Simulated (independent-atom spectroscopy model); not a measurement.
X-ray reflectivity of Au / SiC

Calculated: specular X-ray reflectivity by Parratt recursion with Névot-Croce roughness and Henke factors; no beam divergence or background; θ is the grazing angle of incidence, not 2θ. Photon energy 10000 eV; layers from the top.

| layer | density (g/cm³) | thickness (nm) | roughness of its top (nm) |
| --- | --- | --- | --- |
| Au | 17.15 | 2.39 | 0.23 |
| SiC | 3.21 | substrate | 0.8 |

| θ (°) | log₁₀ R |
| --- | --- |
| 0.1 | -0.02 |
| 0.15 | -0.03 |
| 0.2 | -0.06 |
| 0.25 | -0.35 |
| 0.3 | -0.53 |
| 0.35 | -0.69 |
| 0.4 | -0.83 |
| 0.45 | -0.97 |
| 0.5 | -1.11 |
| 0.55 | -1.24 |
| 0.6 | -1.38 |
| 0.65 | -1.51 |
| 0.7 | -1.64 |
| 0.75 | -1.78 |
| 0.8 | -1.92 |
| 0.85 | -2.06 |
| 0.9 | -2.20 |
| 0.95 | -2.35 |
| 1 | -2.49 |
| 1.05 | -2.64 |
| 1.1 | -2.78 |
| 1.15 | -2.93 |
| 1.2 | -3.06 |
| 1.25 | -3.19 |
| 1.3 | -3.30 |
| 1.35 | -3.40 |
| 1.4 | -3.49 |
| 1.45 | -3.57 |
| 1.5 | -3.64 |
| 1.55 | -3.70 |
| 1.6 | -3.75 |
| 1.65 | -3.80 |
| 1.7 | -3.86 |
| 1.75 | -3.91 |
| 1.8 | -3.96 |
| 1.85 | -4.01 |
| 1.9 | -4.07 |
| 1.95 | -4.12 |
| 2 | -4.18 |
| 2.05 | -4.24 |
| 2.1 | -4.29 |
| 2.15 | -4.35 |
| 2.2 | -4.41 |
| 2.25 | -4.46 |
| 2.3 | -4.52 |
| 2.35 | -4.58 |
| 2.4 | -4.63 |
| 2.45 | -4.69 |
| 2.5 | -4.74 |
| 2.55 | -4.79 |
| 2.6 | -4.85 |
| 2.65 | -4.90 |
| 2.7 | -4.95 |
| 2.75 | -5.00 |
| 2.8 | -5.06 |
| 2.85 | -5.11 |
| 2.9 | -5.16 |
| 2.95 | -5.21 |
| 3 | -5.26 |
| 3.05 | -5.31 |

The reflectivity stays below one half from 0.25° on. Away from its ends the grid shows no minima deeper than 0.02 in log₁₀ R, and log₁₀ R is -5.3 at 3.05°.
